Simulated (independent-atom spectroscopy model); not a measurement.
Calculated for a thin film: kinematic factor at the mean atomic weight, Rutherford cross section in the laboratory frame with L'Ecuyer screening, area = atoms × cross section. Energy loss, isotope splitting and nuclear resonances are left out, resolution is ideal, and atoms about as light as the ion give no peak. Conditions: 2.3 MeV ⁴He ions, scattering angle 170°.

Problem. Which composition gives this spectrum?

```
energy (keV)  relative intensity
         834                15.9
        1545                26.1
        1730               100.0
```

In this model the signal per atom, relative to the largest, is 0.0844 for the peak at 834, 0.587 for the peak at 1545, 1.00 for the peak at 1730.

A. Ca₄Fe₉O₁₇
B. Ca₂Fe₃O₈
C. Ca₃Fe₂O₇
D. Ca₂Fe₇O₁₁

Solution. A. Assignments: 834 O, 1545 Ca, 1730 Fe. Intensity over signal per atom gives O 15.9/0.0844 ≈ 190, Ca 26.1/0.587 ≈ 44, Fe 100.0/1.00 ≈ 100, in the ratio 17 : 4 : 9.
